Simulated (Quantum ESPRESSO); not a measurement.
Quadrupole interaction in YPO4

```yaml
crystal:
  lattice:
    - [-3.44492, 3.44492, 3.01187]
    - [3.44492, -3.44492, 3.01187]
    - [3.44492, 3.44492, -3.01187]
  atoms:
    - { symbol: Y, position: [0.00000, 0.00000, 0.00000] }
    - { symbol: Y, position: [0.75000, 0.25000, 0.50000] }
    - { symbol: P, position: [0.25000, 0.75000, 0.50000] }
    - { symbol: P, position: [0.50000, 0.50000, 0.00000] }
    - { symbol: O, position: [0.16640, 0.34105, 0.82535] }
    - { symbol: O, position: [0.09105, 0.76570, 0.67465] }
    - { symbol: O, position: [0.51570, 0.34105, 0.17465] }
    - { symbol: O, position: [0.09105, 0.41640, 0.32535] }
    - { symbol: O, position: [0.58360, 0.90895, 0.67465] }
    - { symbol: O, position: [0.65895, 0.83360, 0.17465] }
    - { symbol: O, position: [0.23430, 0.90895, 0.32535] }
    - { symbol: O, position: [0.65895, 0.48430, 0.82535] }
```
Geometry: a computed entry of the Materials Project; it was not checked against measured cells. It is YPO4 in I4₁/amd; whether this form has been observed was not checked. Stability against distortions was not tested. Forces on the atoms reach 0.62 eV/Å at this level. The run has no spin polarisation.

Principal values are ordered |Vxx| ≤ |Vyy| ≤ |Vzz|, η = (Vxx − Vyy)/Vzz, and C_Q = eQVzz/h is given by its size. Cores are frozen. Against all-electron runs on small test molecules, this scheme's |Vzz| missed by −2 to +6 % on O. Y, P had no test against all-electron runs.

Quadrupole moments taken as inputs (sizes, barn, from the tables of PySCF and pymatgen): ¹⁷O 0.0256.

### Question
What do the calculations give at each independent site (field gradients by the PAW reconstruction of the field gradient on a scalar-relativistic PBE ground state (a modified build of Quantum ESPRESSO, JTH datasets), 22.5 Ha, k-mesh 5×5×5 through Γ)?

### Answer
```csv
site,site symmetry,Vzz (a.u.),η_Q,∣C_Q∣ (MHz)
"Y (atoms 1, 2)",-4m2,-0.273,0.00,–
"P (atoms 3, 4)",-4m2,-0.094,0.00,–
"O (atoms 5, 6, 7, 8, 9, 10, …)",m,0.895,0.18,5.38 (¹⁷O)
```
